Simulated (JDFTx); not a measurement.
TaRu(100) slab cut from bulk TaRu (space group P4/mmm, indices of the conventional cell, lattice of the Materials Project entry mp-1601, not re-optimised): 5 atoms in 5 planes, a 1x1 cell of 10.37 Å² (|a| = 3.041, |b| = 3.410 Å), 5.6 Å between the outermost planes, Ru outermost, slab composition Ta2Ru3, cell height 22.1 Å, 8×6×1 k mesh, Fermi smearing 0.01 Ha, no spin polarisation. Whether this polymorph is the ambient one wasn't checked. Neither spin polarisation nor a larger cell was tried.

Profiles through the double layer of this slab, charged, in linear PCM (GLSSA13), water, 0.5 M KCl; PBE, GBRV ultrasoft potentials, plane waves to 20/100 Ha, a modified build of JDFTx. z is the height above the outermost atoms, φ the plane-averaged electrostatic potential energy of an electron (zero in the bulk liquid), ρ_b the bound charge of solvent and ions, s the cavity shape function (0 in the solid, 1 in the liquid).

```json
[
 {"z (Å)": "0.87", "n (e/Å³)": "0.1927", "s": "0.00", "φ (eV)": "-2.370", "ρ_b (10⁻³ e/Å³)": "0.00"},
 {"z (Å)": "1.33", "n (e/Å³)": "0.0486", "s": "0.00", "φ (eV)": "-0.683", "ρ_b (10⁻³ e/Å³)": "0.24"},
 {"z (Å)": "1.79", "n (e/Å³)": "0.0162", "s": "0.00", "φ (eV)": "-0.025", "ρ_b (10⁻³ e/Å³)": "2.27"},
 {"z (Å)": "2.25", "n (e/Å³)": "0.0059", "s": "0.08", "φ (eV)": "0.058", "ρ_b (10⁻³ e/Å³)": "3.97"},
 {"z (Å)": "2.71", "n (e/Å³)": "0.0023", "s": "0.56", "φ (eV)": "0.049", "ρ_b (10⁻³ e/Å³)": "2.57"},
 {"z (Å)": "3.17", "n (e/Å³)": "0.0009", "s": "0.95", "φ (eV)": "0.043", "ρ_b (10⁻³ e/Å³)": "1.03"},
 {"z (Å)": "3.63", "n (e/Å³)": "0.0004", "s": "1.00", "φ (eV)": "0.039", "ρ_b (10⁻³ e/Å³)": "0.41"},
 {"z (Å)": "4.09", "n (e/Å³)": "0.0002", "s": "1.00", "φ (eV)": "0.035", "ρ_b (10⁻³ e/Å³)": "0.17"},
 {"z (Å)": "4.55", "n (e/Å³)": "0.0001", "s": "1.00", "φ (eV)": "0.032", "ρ_b (10⁻³ e/Å³)": "0.08"},
 {"z (Å)": "5.01", "n (e/Å³)": "0.0000", "s": "1.00", "φ (eV)": "0.029", "ρ_b (10⁻³ e/Å³)": "0.04"},
 {"z (Å)": "5.47", "n (e/Å³)": "0.0000", "s": "1.00", "φ (eV)": "0.026", "ρ_b (10⁻³ e/Å³)": "0.02"},
 {"z (Å)": "5.93", "n (e/Å³)": "0.0000", "s": "1.00", "φ (eV)": "0.023", "ρ_b (10⁻³ e/Å³)": "0.01"},
 {"z (Å)": "6.39", "n (e/Å³)": "0.0000", "s": "1.00", "φ (eV)": "0.021", "ρ_b (10⁻³ e/Å³)": "0.01"},
 {"z (Å)": "6.85", "n (e/Å³)": "0.0000", "s": "1.00", "φ (eV)": "0.019", "ρ_b (10⁻³ e/Å³)": "0.01"},
 {"z (Å)": "7.31", "n (e/Å³)": "0.0000", "s": "1.00", "φ (eV)": "0.017", "ρ_b (10⁻³ e/Å³)": "0.01"},
 {"z (Å)": "7.77", "n (e/Å³)": "0.0000", "s": "1.00", "φ (eV)": "0.015", "ρ_b (10⁻³ e/Å³)": "0.00"}
]
```

Problem. Is the electrode positively or negatively charged, and roughly by how much?

Solution. Negatively: σ = -8.0 μC/cm² per face. The liquid's bound charge is of the opposite sign overall, and far from the surface φ decays with the screening length (4.3 Å).
